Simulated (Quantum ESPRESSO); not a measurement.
```xyz
8
Lattice="6.1014 0.0000 0.0000 0.0000 5.6212 0.0000 0.0000 0.0000 4.7283" Properties=species:S:1:pos:R:3 pbc="T T T"
Pb     1.3603     0.0862     3.5462
Pb     4.7411     5.5349     1.1821
Pb     1.3603     2.7243     1.1821
Pb     4.7411     2.8968     3.5462
O      5.3174     5.0871     3.5462
O      0.7840     0.5341     1.1821
O      5.3174     3.3446     1.1821
O      0.7840     2.2765     3.5462
```
The cell comes from the Materials Project (a computed structure). It is PbO in Pbcm; whether this form has been observed was not checked. Stability against distortions was not tested. Forces on the atoms reach 0.30 eV/Å at this level.

A lattice sum over point charges, one formal value an element (Pb +2, O -2), with no Sternheimer factor, costs far less than a self-consistent run. Taken along the main axis of each site's self-consistent tensor, it gives:

| site | V along that axis, point charges (a.u.) |
|---|---|
| Pb (atoms 1, 2, 3, 4) | 0.005 |
| O (atoms 5, 6, 7, 8) | 0.030 |

Problem. How do the values of the PAW reconstruction of the field gradient on a scalar-relativistic PBE ground state (a modified build of Quantum ESPRESSO, JTH datasets) compare?

Solution. 
| site | Vzz, PAW (a.u.) | PAW over point charges |
|---|---|---|
| Pb | -3.578 | -680 |
| O | 0.374 | 12 |
Along that axis the sign differs on Pb.  Cores are frozen. Against all-electron runs on small test molecules, this scheme's |Vzz| missed by −2 to +6 % on O. Pb had no test against all-electron runs. Spin–orbit coupling is left out, a limit on Pb.
